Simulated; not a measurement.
LiCl:
```
LiCl
1.0
    0.00000     2.53237     2.53237
    2.53237     0.00000     2.53237
    2.53237     2.53237     0.00000
Li Cl
1 1
Cartesian
  0.00000   0.00000   0.00000
  2.53237   2.53237   2.53237
```

Relaxed with PBEsol. Special points in fractions of this cell's reciprocal vectors: Γ (0.000, 0.000, 0.000); X (0.500, 0.000, 0.500); U (0.625, 0.250, 0.625); K (0.375, 0.375, 0.750); L (0.500, 0.500, 0.500); W (0.500, 0.250, 0.750).

Task: List the band energies nearest the valence-band maximum at these points for plane-wave PAW PBEsol.

Result: In eV from the valence-band maximum; about four levels below and three above (degenerate sets whole), none deeper than 8.9 eV; points with the same levels are listed once.

```
k              below                   above
-  -----------------  ----------------------
Γ     0.00 0.00 0.00  6.35 11.67 11.67 11.67
X  -3.14 -1.20 -1.20         7.78 7.97 12.60
U  -2.70 -1.94 -0.90         7.91 9.84 11.47
L  -3.04 -0.28 -0.28          6.58 9.33 9.33
W  -2.31 -2.31 -1.15  9.52 10.07 10.33 10.33
```

Space group Fm-3m (rock salt). The PBEsol relaxation kept the symmetry of its start.

Potentials: the earlier of the program's two PAW sets. The files were generated under PBE; for other functionals the program regenerates the frozen cores, and for LDA and PBEsol the local potential too.
